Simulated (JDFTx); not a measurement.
CaSi(010) slab cut from bulk CaSi (space group Cmcm, indices of the conventional cell, lattice of the Materials Project entry mp-1563, not re-optimised): 8 atoms in 8 planes, a 1x1 cell of 17.79 Å² (|a| = 3.905, |b| = 4.555 Å), 9.2 Å between the outermost planes, Si outermost, slab composition Ca4Si4, cell height 25.2 Å, 6×6×1 k mesh, Fermi smearing 0.01 Ha, no spin polarisation. Whether this polymorph is the ambient one wasn't checked.

All numbers are PBE, GBRV ultrasoft potentials, plane waves to 20/100 Ha results from JDFTx (a modified build), not measurements. Vacuum. The outer atoms relax from bulk positions, keeping the cell's symmetry; the lattice is not PBE's own optimum in this code, and that strain can shift the moves by a few hundredths of an ångström. Input:

```
lattice \
  7.3801364071 0.0000000000 0.0000000000 \
  0.0000000000 8.6076080114 0.0000000000 \
  0.0000000000 0.0000000000 47.6210983406
coords-type Lattice
ion Ca 0.7500000000 0.0000000000 -0.1533655750 1
ion Ca 0.2500000000 0.5000000000 -0.0587641870 0
ion Ca 0.7500000000 0.5000000000 0.0587641870 0
ion Ca 0.2500000000 0.0000000000 0.1533655750 1
ion Si 0.2500000000 0.5000000000 -0.1830891980 1
ion Si 0.7500000000 0.0000000000 -0.0290405640 0
ion Si 0.2500000000 0.0000000000 0.0290405640 0
ion Si 0.7500000000 0.5000000000 0.1830891980 1
ion-species pseudo/ca_pbe_v1.upf
ion-species pseudo/si_pbe_v1.upf
elec-cutoff 20 100
elec-ex-corr gga-PBE
coulomb-interaction Slab 001
coulomb-truncation-embed 0 0 0
kpoint-folding 6 6 1
elec-smearing Fermi 0.01
lcao-params 10
elec-n-bands 42
electronic-scf nIterations 100 energyDiffThreshold 1e-07
ionic-minimize nIterations 10 energyDiffThreshold 1e-5 knormThreshold 4e-4
dump-name vac.$VAR
dump End State Ecomponents EigStats BandEigs Forces ElecDensity IonicPositions Fillings Kpoints Dtot
```

Q: How far do the free atoms of the upper face move along the normal, and how much energy is released?

A: Si (atom 8) -0.18 Å, Ca (atom 4) 0.31 Å (positive: outward). The free energy falls by 0.254 eV per cell, 114 mJ/m².
